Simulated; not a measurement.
CaSe (rock salt, Fm-3m) at seven volumes, the unnamed program at the LDA level (PAW), scaled uniformly. One row is withheld.

```tsv
V (Å³/atom)	P (GPa)	gap on the k-mesh (eV)
22.089	?	?
22.817	4.04	1.53
23.545	1.87	1.63
24.273	0.01	1.71
25.001	-1.59	1.79
25.730	-2.95	1.87
26.458	-4.12	1.93
```

### Question
Fit the shown pressures and predict the withheld one.

### Answer
P = (3/2)B₀(x^(7/2) − x^(5/2))[1 + (3/4)(B′ − 4)(x − 1)] with x = (V₀/V)^(2/3). Least squares on the six rows gives V₀ = 24.276 Å³/atom, B₀ = 57.3 GPa, B′ = 4.17. At V = 22.089, x = 1.0650 and P = 6.59 GPa. The run itself gave 6.58 GPa.

### Question
Do the same for the gap.

### Answer
A parabola in y = ln(V/V₀) gives E_g = 1.71 + (2.8)y + (-3)y² eV, coefficients rounded; at y = -0.0944 the unrounded fit gives 1.43 eV. The run gave 1.42 eV.

The cell was relaxed with LDA under the symmetry of its start; phonons on a q-mesh show no instability. Spin–orbit coupling is left out wherever it is not named.

Potentials: the later of the program's two PAW sets.
